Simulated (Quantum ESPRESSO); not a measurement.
## MgZrF$_{6}$: field gradients at the nuclei

```yaml
crystal:
  lattice:
    - [0.00000, 3.98801, 3.98801]
    - [3.98801, 0.00000, 3.98801]
    - [3.98801, 3.98801, 0.00000]
  atoms:
    - { symbol: Mg, position: [0.50000, 0.50000, 0.50000] }
    - { symbol: Zr, position: [0.00000, 0.00000, 0.00000] }
    - { symbol: F, position: [0.74762, 0.25238, 0.25238] }
    - { symbol: F, position: [0.25238, 0.74762, 0.74762] }
    - { symbol: F, position: [0.25238, 0.74762, 0.25238] }
    - { symbol: F, position: [0.74762, 0.25238, 0.74762] }
    - { symbol: F, position: [0.25238, 0.25238, 0.74762] }
    - { symbol: F, position: [0.74762, 0.74762, 0.25238] }
```
The geometry is a computed Materials Project entry, not a measured one. It is MgZrF6 in Fm-3m; whether this form has been observed was not checked. Stability against distortions was not tested. Forces on the atoms reach 0.17 eV/Å at this level. The run has no spin polarisation.

Computed: field gradients by the PAW reconstruction of the field gradient on a scalar-relativistic PBE ground state (a modified build of Quantum ESPRESSO, JTH datasets), 22.5 Ha, k-mesh 5×5×5 through Γ.

```tsv
site	site symmetry	Vzz (a.u.)	η_Q	∣C_Q∣ (MHz)
Mg (atom 1)	m-3m	0	–	0 (²⁵Mg)
Zr (atom 2)	m-3m	0	–	0 (⁹¹Zr)
F (atoms 3, 4, 5, 6, 7, 8)	4mm	0.566	0.00	–
```

Quadrupole moments taken as inputs (sizes, barn, from the tables of PySCF and pymatgen): ²⁵Mg 0.199, ⁹¹Zr 0.176.

Convention: |Vzz| is the largest principal value, η_Q = (Vxx − Vyy)/Vzz, |C_Q| = |eQVzz/h|. Cores are frozen. Against all-electron runs on small test molecules, this scheme's |Vzz| missed by −6 to +4 % (−29 % in KF) on F. Static lattice: thermal averaging is not included.
